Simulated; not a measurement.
Input file for the program:

Input:
```yaml
crystal:
  lattice:
    - [3.5994437814, 0.0, 0.0]
    - [-1.7997218907, 3.1172097542, 0.0]
    - [0.0, 0.0, 5.5791574485]
  atoms:
    - { symbol: Y, position: [0.3333333333, 0.6666666667, 0.75] }
    - { symbol: Y, position: [0.6666666667, 0.3333333333, 0.25] }
kpoints:
  mp_grid: { grid: [13, 13, 8] }
  band_path:
    path:
      - [[0.0, 0.0, 0.0], [0.5, 0.0, 0.0], [0.3333333333, 0.3333333333, 0.0], [0.0, 0.0, 0.0], [0.0, 0.0, 0.5], [0.5, 0.0, 0.5], [0.3333333333, 0.3333333333, 0.5], [0.0, 0.0, 0.5]]  # Γ-M-K-Γ-A-L-H-A
      - [[0.5, 0.0, 0.5], [0.5, 0.0, 0.0]]  # L-M
      - [[0.3333333333, 0.3333333333, 0.5], [0.3333333333, 0.3333333333, 0.0]]  # H-K
    npoints: 12
basis: { xc_grid: 2 }
hamiltonian:
  xc: pbesol
  pseudopotentials: { kind: paw }
scf:
  n_extra_bands: 8
  convergence: { dr2_threshold: 0.0000000001 }
  occupations: { method: gaussian, width: 0.1 }
checkpoint: { write: metal.run }
output:
  forces: true
  stress: true
  eigenvalues: true
  cutoff_correction: 700 eV
  dos:
    e_range: [-15.0, 12.0]
    de: 0.05
    nscf_kmesh: { grid: [20, 20, 11] }
    projected: { site_lists: { cell: [Y] } }
```

Output (shortened):

```
Pseudopotential: Y, paw, valence charge 11
Functional definition: PBEsol
Crystal: 2 atoms, lattice volume = 62.599 Å³
Basis set: ecut = 420 eV, 1207 PW (Γ), exchange–correlation on 50×50×80 points (8 copies of the dense FFT grid, shifted against one another)
Bands: 19, of which v1, the nominal top of the filled ones, is band 11 counted from 1 (10 counted from 0)
Symmetry: 24 space group operations
Space group: P63/mmc (ITA 194), of the structure as read, at distance tolerance 4.0e-5 Å
k-points: 105 of 1352
SCF iter   1: F=—  HF=-7590.155425 eV  |F-HF|=—  |Δ(HF+E_count)|=         —  Δρ=2.43e-3  dr2=2.76e-3  ethr=1.77e-3  ⟨swp⟩=5.2  Hψ=8626  notcnv=0
preconditioner: auto → Kerker (q_TF=auto, 2.292 Å⁻¹)
SCF iter   2: F=—  HF=-7590.154935 eV  |F-HF|=—  |Δ(HF+E_count)|=   4.90e-4  Δρ=1.33e-3  dr2=8.76e-4  ethr=1.25e-5  ⟨swp⟩=2.4  Hψ=3703  notcnv=0
SCF iter   3: F=—  HF=-7590.154813 eV  |F-HF|=—  |Δ(HF+E_count)|=   1.22e-4  Δρ=2.25e-4  dr2=5.38e-5  ethr=3.98e-6  ⟨swp⟩=1.8  Hψ=1980  notcnv=0
SCF iter   4: F=—  HF=-7590.154796 eV  |F-HF|=—  |Δ(HF+E_count)|=   1.75e-5  Δρ=7.93e-5  dr2=4.02e-6  ethr=2.44e-7  ⟨swp⟩=2.3  Hψ=2379  notcnv=0
SCF iter   5: F=—  HF=-7590.154796 eV  |F-HF|=—  |Δ(HF+E_count)|=   4.04e-8  Δρ=1.38e-5  dr2=1.04e-7  ethr=1.83e-8  ⟨swp⟩=2.0  Hψ=2850  notcnv=0
SCF iter   6: F=—  HF=-7590.154795 eV  |F-HF|=—  |Δ(HF+E_count)|=   5.33e-7  Δρ=2.92e-6  dr2=4.01e-9  ethr=4.74e-10  ⟨swp⟩=2.4  Hψ=2830  notcnv=0
SCF iter   7: F=—  HF=-7590.154795 eV  |F-HF|=—  |Δ(HF+E_count)|=  8.26e-10  Δρ=7.19e-7  dr2=3.12e-10  ethr=1.82e-11  ⟨swp⟩=2.7  Hψ=2920  notcnv=0
SCF iter   8: F=-7590.154795 eV  HF=-7590.154795 eV  |F-HF|=9.09e-12  |Δ(HF+E_count)|=  1.27e-10  Δρ=1.29e-7  dr2=1.07e-11  ethr=1.00e-12  ⟨swp⟩=7.0  Hψ=6861  notcnv=0
SCF 1 converged in 8 iterations: F = -7590.154795 eV  dr2 = 1.07e-11
NSCF: frozen V_eff on 111 k-points
NSCF: frozen V_eff on 264 k-points
SCF converged after 8 iterations
Free energy (F): -7590.154795 eV
Harris-Foulkes:  -7590.154795 eV  (|F-HF|=9.09e-12)
Internal energy: -7590.138367 eV  (E = F + TS)
E sigma→0 (E₀):  -7590.146581 eV
Entropy (-TS):   -0.016428 eV (-8.214 meV/atom)
Estimated correction to a cutoff of 700 eV: -0.000413 eV
Fermi energy:    9.759228 eV
--- Per-component energies (eV) ---
  E_band       = -231.260442
  E_kinetic    = 610.184711
  E_local      = -1196.410342  (includes V_loc(G=0)·N_el)
  E_nonlocal   = 103.750732
  E_hartree    = 378.264102
  E_xc         = -343.064088
  E_vxc        = -395.858300  (∫ρ·V_xc dr)
  E_paw        = -5546.986721  (= ΣΔE_a)
  E_vpaw       = -109.455339  (= ΣTr[D̂ρ^β])
  E_aug_tail   = 0.000005  (compensation charges beyond the density's cutoff)
  E_ewald      = -1596.174312
  E_core_change = 0.297546  (= ΣΔE_core)
  E_smearing   = -0.016428  (= −TS)
  E_closure    =  0.000000  (closes the sum)
  Σ components = -7590.154795   (vs F -7590.154795, Δ=0.00e0)
  [band-id]    e_kinetic+e_local+e_nonlocal+2·e_hartree+e_vxc+e_vpaw+e_augmentation_tail = -231.260328   (vs E_band -231.260442, Δ=1.14e-4)
--- Forces (eV/Å), atoms counted from 1 ---
  atom   1  Y      0.00000000     0.00000000     0.00000000
  atom   2  Y      0.00000000     0.00000000     0.00000000
  max |Σ_I F_I| component: 1.39e-17 eV/Å
--- Stress (GPa, compression-positive) ---
        0.003118       0.000000       0.000000
        0.000000       0.003118       0.000000
        0.000000       0.000000       0.002455
  P = ⅓ Tr σ = 0.0029 GPa (0.029 kbar)
--- Band table (eV; the first three rows and the last of 105) ---
  k-point 0: bands = ["-32.6767", "-32.5804", "-13.0631", "-12.4981", "-12.4981", "-12.3865", "-12.3865", "-12.3377", "5.0382", "7.8526", "10.8987", "11.5293", "11.5293", "11.9586", "12.1979", "12.1979", "12.5830", "12.5830", "14.6750"]
  k-point 1: bands = ["-32.6730", "-32.5841", "-13.0372", "-12.4939", "-12.4939", "-12.3908", "-12.3908", "-12.3673", "5.1482", "7.7957", "10.7752", "11.4579", "11.4579", "11.8498", "12.0961", "12.0961", "12.7769", "12.7769", "14.7370"]
  k-point 2: bands = ["-32.6627", "-32.5946", "-12.9627", "-12.4819", "-12.4819", "-12.4505", "-12.4030", "-12.4030", "5.4662", "7.5764", "10.5736", "11.3581", "11.3581", "11.5544", "11.8622", "11.8622", "13.2296", "13.2296", "14.8071"]
  k-point 104: bands = ["-32.5817", "-32.5817", "-12.9191", "-12.9191", "-12.7272", "-12.7272", "-12.4583", "-12.4583", "9.0877", "9.0877", "9.6292", "9.6292", "10.2416", "10.2416", "12.5922", "12.5922", "14.5275", "14.5275", "16.7791"]
```

Cost: about 30 core-seconds (a rough figure) on shared cores.

Space group P6_3/mmc (hcp (Mg type)). The PBEsol relaxation kept the symmetry of its start. No spin polarisation was allowed. Scalar-relativistic: spin–orbit coupling is off unless named, which matters more the heavier the elements.

Potentials: the later of the program's two PAW sets.

The program is a plane-wave DFT code.
